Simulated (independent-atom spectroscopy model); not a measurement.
Calculated: refractive index n = 1 − δ + i β from Henke atomic scattering factors, independent atoms; the tables cover 30 eV to 30 keV.

The intended calculation: ThTi₂O₆, density 6.08 g/cm³, photon energy 5414.7 eV.

**Question.** The run returned δ = 3.482e-06 and β = 6.402e-07. What was wrong with the input?

**Answer.** The density was typed ten times too small, and δ and β scale with it. The sound input gives δ = 3.482e-05 and β = 6.402e-06. The typed input was:

```yaml
formula: ThTi2O6
density: 0.608   # g/cm3
photon_energy: 5414.7   # eV
```
